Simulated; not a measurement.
In r²SCAN in a plane-wave PAW code, CoPdO2 in the trigonal phase (R-3m; Pd on 3a, Co on 3b, O on 6c) relaxes to a = 2.826 Å, c = 17.754 Å. Pd has 2 nearest neighbours from 2.00 Å (linear); Co has 6 nearest neighbours from 1.89 Å (octahedral); O has 4 nearest neighbours from 1.89 Å (tetrahedral). Its formation energy from the elements is -101 kJ/mol of atoms, with no fitted shifts.

Electronic character: metallic (no gap). The magnetic state found is non-magnetic (starting moments vanished).

The bulk modulus is 222 GPa. Bader charges are Pd +0.47, Co +1.48, O -0.98 e.

Symmetry was held in the r²SCAN relaxation. The workflow began spin-polarised and lost its moments. No Hubbard U is applied. The compound may be a true metal, but semilocal functionals without U, or a wrong spin order, can also close a gap. The references are the lowest solids computed at this level, not always the standard phases (solids in place of the gases). Scalar-relativistic: spin–orbit coupling is off unless named, which matters more the heavier the elements.

Potentials: the later of the program's two PAW sets.
